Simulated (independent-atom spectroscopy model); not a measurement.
Simulated survey. Each area is atoms × Dirac-Hartree-Slater cross section × dipole angular factor (unpolarised light) × TPP-2M mean free path, with flat transmission and tabulated elemental binding energies, so there are no chemical shifts. The TPP-2M gap parameter is set to 0, which shortens the paths if the solid is an insulator. Listed are full shells bound by more than 14 eV, with kinetic energy above 150 eV and area above 1 % of the strongest (a doublet is listed only if both partners pass the cuts on binding and kinetic energy, and then whole if its stronger partner passes 1 %); Auger lines and the 2s levels of N, O and F are left out, and shallow levels are bands in real solids. Conditions: photon energy 1486.7 eV, 45° between source and analyser; density 5.375 g/cm³.

**Question.** Every element of the compound shows at least one peak. Which elements are present, and in what ratio?

```tsv
binding energy (eV)	relative intensity
48.9	17.9
50.6	12.4
123.0	22.3
186.0	5.9
532.0	28.3
619.3	100.0
630.8	68.5
875.0	40.9
931.0	18.3
1072.0	9.8
```

In this model the signal per atom, relative to the largest, is 1.00 for the peak at 619.3, 0.142 for the peak at 532.0.

**Answer.** IO₂. Assignments: 48.9 I 4d5/2, 50.6 I 4d3/2, 123.0 I 4p, 186.0 I 4s, 532.0 O 1s, 619.3 I 3d5/2, 630.8 I 3d3/2, 875.0 I 3p3/2, 931.0 I 3p1/2, 1072.0 I 3s. Intensity over signal per atom gives I 100.0/1.00 ≈ 100, O 28.3/0.142 ≈ 200, in the ratio 1 : 2.
